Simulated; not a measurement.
Na₂IrO₃:
```
CELL_PARAMETERS angstrom
      2.73581     4.72913     0.00000
     -2.73581     4.72913     0.00000
     -1.86075     0.00000     5.22347
ATOMIC_POSITIONS crystal
  Na 0.00000 0.00000 0.00000
  Na 0.50000 0.50000 0.50000
  Na 0.84042 0.84042 0.50000
  Na 0.15958 0.15958 0.50000
  Ir 0.66702 0.66702 0.00000
  Ir 0.33298 0.33298 0.00000
  O  0.43921 0.93037 0.20522
  O  0.56079 0.06963 0.79478
  O  0.93037 0.43921 0.79478
  O  0.06963 0.56079 0.20522
  O  0.29746 0.70254 0.79303
  O  0.70254 0.29746 0.20697
```
The run is spin-polarised; directions of the spins, atom by atom: 0 0 0 0 ↑ ↑ 0 0 0 0 0 0.

Relaxed with r²SCAN. Special points in fractions of this cell's reciprocal vectors: Γ (0.000, 0.000, 0.000); Y (0.500, 0.500, 0.000); M (0.500, 0.500, 0.500); A (0.000, 0.000, 0.500); L2 (0.000, 0.500, 0.500); V2 (0.000, 0.500, 0.000).

Problem. List the band energies nearest the Fermi level at these points for DFT-r²SCAN with PAW potentials.

Solution. In eV from the Fermi level; about four levels below and three above (degenerate sets whole), none deeper than 8.9 eV; points with the same levels are listed once.

| k | below | above |
|---|---|---|
| Γ ↑ | -1.10 -0.76 -0.75 -0.57 | 2.75 2.82 3.04 |
| Y ↑ | -1.29 -0.70 -0.51 -0.28 | 2.68 2.73 3.37 |
| M ↑ | -1.05 -0.62 -0.45 -0.43 | 2.12 2.52 3.11 |
| A ↑ | -1.12 -0.81 -0.72 -0.50 | 2.74 2.80 3.60 |
| L2 ↑ | -1.08 -0.70 -0.52 -0.36 | 2.26 2.70 3.22 |
| V2 ↑ | -1.10 -0.61 -0.54 -0.29 | 2.49 2.52 3.30 |
| Γ ↓ | -1.70 -0.33 -0.30 -0.24 | 0.07 0.09 3.04 |
| Y ↓ | -1.03 -0.97 -0.63 -0.16 | 0.10 0.55 2.94 |
| M ↓ | -1.05 -0.81 -0.78 -0.07 | 0.24 0.35 2.36 |
| A ↓ | -1.70 -0.29 -0.25 -0.23 | 0.01 0.12 3.02 |
| L2 ↓ | -1.09 -0.87 -0.72 -0.15 | 0.13 0.45 2.50 |
| V2 ↓ | -1.08 -0.86 -0.66 -0.19 | 0.22 0.54 2.74 |

Space group C2/m. The first step of the workflow began from a Materials Project structure, measured or hypothetical; the Crystallography Open Database copy checked does not list it. Its standing as an ambient phase is unchecked. The cell was relaxed with r²SCAN under the symmetry of its start; its stability against distortions is not shown here. Spin order of the final state: ferromagnetic. The one antiferromagnetic start tried fell back to this state, so no other order was compared, and it is not a proven ground state. Other orbital occupations within this spin state were not tried. No Hubbard U is applied. Spin–orbit coupling is left out, though it is strong in iridium and reshapes the levels near the Fermi level.

Potentials: the earlier of the program's two PAW sets. The files were generated under PBE; for other functionals the program regenerates the frozen cores, and for LDA and PBEsol the local potential too.
